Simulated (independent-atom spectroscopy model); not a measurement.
X-ray reflectivity of VO₂ / GaAs

Model calculation of the specular X-ray reflectivity by Parratt recursion with Névot-Croce roughness and Henke factors; no beam divergence or background; θ is the grazing angle of incidence, not 2θ. Photon energy 17479.3 eV; layers from the top.

```
layer  density (g/cm³)  thickness (nm)  roughness of its top (nm)
  VO₂             4.29            15.9                       0.37
 GaAs             5.32       substrate                       0.56
```

```csv
θ (°),log₁₀ R
0.08,-0.01
0.11,-0.02
0.14,-0.14
0.17,-1.20
0.2,-1.51
0.23,-2.14
0.26,-2.30
0.29,-2.33
0.32,-2.64
0.35,-3.02
0.38,-3.03
0.41,-3.05
0.44,-3.29
0.47,-3.60
0.5,-3.60
0.53,-3.60
0.56,-3.79
0.59,-4.05
0.62,-4.09
0.65,-4.06
0.68,-4.20
0.71,-4.44
0.74,-4.51
0.77,-4.48
0.8,-4.58
0.83,-4.79
0.86,-4.90
0.89,-4.88
0.92,-4.94
0.95,-5.12
0.98,-5.25
1.01,-5.25
1.04,-5.30
1.07,-5.44
1.1,-5.58
1.13,-5.62
1.16,-5.65
1.19,-5.77
1.22,-5.91
1.25,-5.97
1.28,-6.00
1.31,-6.10
1.34,-6.23
1.37,-6.31
1.4,-6.36
1.43,-6.44
1.46,-6.56
1.49,-6.65
1.52,-6.71
1.55,-6.78
1.58,-6.89
1.61,-7.00
1.64,-7.07
1.67,-7.14
1.7,-7.24
1.73,-7.34
1.76,-7.42
1.79,-7.50
1.82,-7.60
1.85,-7.70
```

The reflectivity stays below one half from 0.17° on. Away from its ends the grid shows 2 minima deeper than 0.02 in log₁₀ R, and log₁₀ R is -7.7 at 1.85°.
